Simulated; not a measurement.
Given:

BeS:
```yaml
crystal:
  lattice:
    - [3.39886, 0.00000, 0.00000]
    - [-1.69943, 2.94350, 0.00000]
    - [0.00000, 0.00000, 7.67234]
  atoms:
    - { symbol: Be, position: [0.50000, 0.00000, 0.00000] }
    - { symbol: Be, position: [0.00000, 0.50000, 0.33333] }
    - { symbol: Be, position: [0.50000, 0.50000, 0.66667] }
    - { symbol: S, position: [0.50000, 0.00000, 0.50000] }
    - { symbol: S, position: [0.00000, 0.50000, 0.83333] }
    - { symbol: S, position: [0.50000, 0.50000, 0.16667] }
```

This is the LDA-relaxed structure.

Q: All from DFT-LDA with PAW potentials, unless another level is named. Give the static dielectric constant ε0 (ions relaxed, cell fixed).

A: 10.9 (xx = yy), 11.1 (zz).

Q: Next, the Born charges (a third of the trace)?

A: Be +1.83, S -1.83 e.

Q: Give the electronic dielectric constant ε∞ (DFPT).

A: 6.94 (xx = yy), 7.56 (zz).

Space group P6_422. The start of the workflow was typed in or built on a structure type; neither database checked (COD, Materials Project) lists it. COD files the formula under space group No. 216. Whether it is the stable phase at ambient conditions was not checked. The cell was relaxed with LDA under the symmetry of its start; its stability against distortions is not shown here.

Potentials: the earlier of the program's two PAW sets. The files were generated under PBE; for other functionals the program regenerates the frozen cores, and for LDA and PBEsol the local potential too.
